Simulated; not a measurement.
# Formation energy of fluorite-structured RaF₂

Computed with an electronic-structure code (plane waves, PAW, 600 eV cutoff): r²SCAN, scalar-relativistic, no spin polarisation, Γ-centred 6×6×6 mesh, 0.05 eV Gaussian smearing. The datasets are the program's generated set soft_2.

The start was a prototype's sites filled with these elements; the Crystallography Open Database holds the compound in this structure.

Symmetry: Fm-3m, No. 225, cubic system. The conventional cell has a = 6.391 Å, b = 6.391 Å, c = 6.391 Å, α = 90.00°, β = 90.00°, γ = 90.00°. Ra (site symmetry m-3m) is surrounded by 8 F at 2.77 Å. F (site symmetry -43m) has 4 Ra at 2.77 Å as nearest neighbours. (Shells end 15 % past the nearest neighbour.)

The elements were computed in their standard states (gases as isolated molecules) with the same datasets, cutoff and functional (metals past bismuth relaxed, though not below 94.5 % of their measured volumes, the rest of the way estimated from pressure and bulk modulus). Absolute energies hang on the potentials; compare differences alone.

Energy of the relaxed cell (3 atoms, smearing extrapolated to zero): -16993.363 eV. Elements, in eV/atom: Ra -15367.428, F -806.862.

**Question.** What is the formation energy?

**Answer.** [-16993.363 − (1 × -15367.428 + 2 × -806.862)] / 3 = -4.07 eV/atom, or -393 kJ per mole of atoms.

The value is for 0 K, without zero-point energy and without any correction for the binding of gas molecules. Uncorrected semilocal values for oxides, chalcogenides and halides often miss by tenths of an eV an atom. A negative value shows stability against the elements alone, not against other compounds or structures.

Bader charges against formal ones: Ra +1.75 (+2), F −0.88 (−1). The cations give up 88 % of the formal charge; Bader charges stay under formal ones because the anions' density reaches into the cations' basins, though a share this high marks a strongly ionic bond.

Formal charges Ra²⁺, F⁻ balance and leave closed shells on every ion, so a band insulator is expected, and the gap is 6.61 eV.

Semilocal functionals underestimate band gaps, commonly by a third or more. Spin–orbit coupling, which matters for such heavy elements, is left out.

Time and hardware: 6 of the runs behind this (r2SCAN single point; inputs of 3 atoms) needed 1.7 to 8.2 s of wall time each (median 2.1 s), on 4 threads of Intel Xeon Platinum 8375C (Ice Lake). Launch command: `dft run input.yaml --threads 4 --pin off --max-ram 8192MiB --backend cpu --events-out ev --progress --plain --runs-dir out`. The hosts were shared, so the times are rough. The program was a development build.
